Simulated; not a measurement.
# Data sheet: SiO₂ (DFT)

SiO2:
```
CELL_PARAMETERS angstrom
      2.68653     0.00000     0.00000
     -1.34326     2.32660     0.00000
      0.00000     0.00000     4.59965
ATOMIC_POSITIONS crystal
  Si 0.00000 0.00000 0.00000
  O  0.33333 0.66667 0.19906
  O  0.66667 0.33333 0.80094
```

Space group P-3m1 (No. 164), CdI2 type; conventional cell a = 2.687 Å, b = 2.687 Å, c = 4.600 Å, α = 90.00°, β = 90.00°, γ = 120.00°.

Method: plane-wave PAW PBE+D3(BJ). Geometry: relaxed at this level of theory. Other levels are named where they apply.

### Cell and energy

- Volume per atom = 9.58 Å³
- Density = 3.47 g/cm³
- Formation energy from the elements (no fitted shifts) = -2.49 eV/atom

### Electronic structure

* **Band gap**: 6.14 eV (indirect)
* **Valence-band maximum**: on the K–Γ line, 70 % of the way from K
* **Conduction-band minimum**: at Γ
* **Smallest direct gap on the standard path**: 6.40 eV
* **Electron effective mass**: 0.37, 0.37, 0.77 mₑ (principal values)
* **Hole effective mass**: 1.0, 2.0, 12 mₑ (principal values)
* **HSE06 gap on the PBE+D3(BJ) cell**: 8.12 eV

### Mechanics

* **Bulk modulus (Birch–Murnaghan fit)**: 38.4 GPa
* **Pressure derivative B′**: 13.6
* **Elastic constants (relaxed ions, GPa)**: C11 = 495, C12 = 110, C13 = 5.8, C14 = -2.0, C33 = 41.0, C44 = 6.3
* **Mechanical stability**: stable (all eigenvalues of C positive)

### Dielectric response

- Electronic dielectric constant ε∞ (DFPT) = 3.23 (xx = yy), 2.36 (zz)
- Static dielectric constant ε0 (ions relaxed, cell fixed) = 9.21 (xx = yy), 2.98 (zz)
- Born charges (a third of the trace) = Si +3.33, O -1.67 e

### Phonons

* **Highest zone-centre frequency (without LO–TO term)**: 837 cm⁻¹
* **Zone-centre stability**: no imaginary mode at Γ
* **Dynamical stability on the path**: stable (no imaginary branch)
* **Zero-point energy**: 102.0 meV/atom
* **Vibrational entropy at 300 K**: 9.7 J/(K·mol of atoms)

### Charges

Bader charges: Si +3.24, O -1.62 e

The cell is a constructed one: a structure type filled with these elements; neither database checked (COD, Materials Project) lists it. It is not the phase usual at ambient conditions (space group No. 92, 152, 154). The PBE+D3(BJ) relaxation kept the symmetry of its start. The references are the lowest solids computed at this level, not always the standard phases (solids in place of the gases).

Potentials: the later of the program's two PAW sets.
